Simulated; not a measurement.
MoRu:
```cif
data_MoRu
_chemical_formula_sum 'Ru1 Mo1'
_space_group_name_H-M_alt 'P 1'
_space_group_IT_number 1
_cell_length_a 3.56607
_cell_length_b 3.56607
_cell_length_c 3.56607
_cell_angle_alpha 60.000
_cell_angle_beta 60.000
_cell_angle_gamma 60.000
loop_
_space_group_symop_operation_xyz
  'x, y, z'
loop_
_atom_site_label
_atom_site_type_symbol
_atom_site_fract_x
_atom_site_fract_y
_atom_site_fract_z
_atom_site_occupancy
Ru1 Ru 0.00000 0.00000 0.00000 1
Mo1 Mo 0.50000 0.50000 0.50000 1
```

Relaxed with PBEsol.

Task: Decompose the optical modes at the zone centre into irreducible representations, and say which are infrared and Raman allowed.

Result: Point group m-3m: Γ_opt = T1u. Infrared: T1u. Raman: none.

Task: Assign frequencies (DFPT, PBEsol (plane waves, PAW)).

Result: T1u 92 cm⁻¹.

Space group Fm-3m (rock salt). The start of the workflow was typed in or built on a structure type; neither database checked (COD, Materials Project) lists it. Its standing as an ambient phase is unchecked. Symmetry was held in the PBEsol relaxation. At this level the phase is mechanically unstable. The run is not spin-polarised. Its formation energy is positive at this level, so the cell may be metastable or incomplete. As this level gives no gap, phonon frequencies hold no LO–TO term and depend on the k-mesh and smearing (Fermi–Dirac, 0.1 eV here).

Potentials: the earlier of the program's two PAW sets. The files were generated under PBE; for other functionals the program regenerates the frozen cores, and for LDA and PBEsol the local potential too.
